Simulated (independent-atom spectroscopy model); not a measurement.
# Photoelectron survey of InAu₃

Material: InAu₃, density 16.312 g/cm³ (from a cell in the Crystallography Open Database). Peak areas are calculated for a homogeneous solid (computed cross sections, dipole angular factors, TPP-2M paths, tabulated binding energies of the elements, no chemical shifts). The TPP-2M gap parameter is set to 0, which shortens the paths if the solid is an insulator. Listed are full shells bound by more than 14 eV, with kinetic energy above 150 eV and area above 1 % of the strongest (a doublet is listed only if both partners pass the cuts on binding and kinetic energy, and then whole if its stronger partner passes 1 %); Auger lines and the 2s levels of N, O and F are left out, and shallow levels are bands in real solids.

Conditions: photon energy 1486.7 eV, 54.7° between source and analyser.

Peaks as binding energy (eV) (assignment, relative intensity): 16.9 (In 4d5/2, 4.5), 17.7 (In 4d3/2, 3.2), 57.2 (Au 5p3/2, 10.9), 73.5 (In 4p, 8.0), 74.2 (Au 5p1/2, 4.6), 83.9 (Au 4f7/2, 93.3), 87.6 (Au 4f5/2, 73.2), 107.2 (Au 5s, 4.6), 122.9 (In 4s, 2.4), 335.1 (Au 4d5/2, 100.0), 353.2 (Au 4d3/2, 67.7), 443.9 (In 3d5/2, 34.4), 451.4 (In 3d3/2, 23.6), 546.3 (Au 4p3/2, 43.8), 642.7 (Au 4p1/2, 14.7), 665.3 (In 3p3/2, 20.0), 703.2 (In 3p1/2, 9.5), 762.1 (Au 4s, 12.0), 827.2 (In 3s, 6.2).

Question: How do the shares of the listed intensity compare with the atomic fractions?

Answer: Au: 79.2 % of the intensity, 75.0 % of the atoms; In: 20.8 % of the intensity, 25.0 % of the atoms. Subshell cross sections and mean free paths differ from peak to peak.
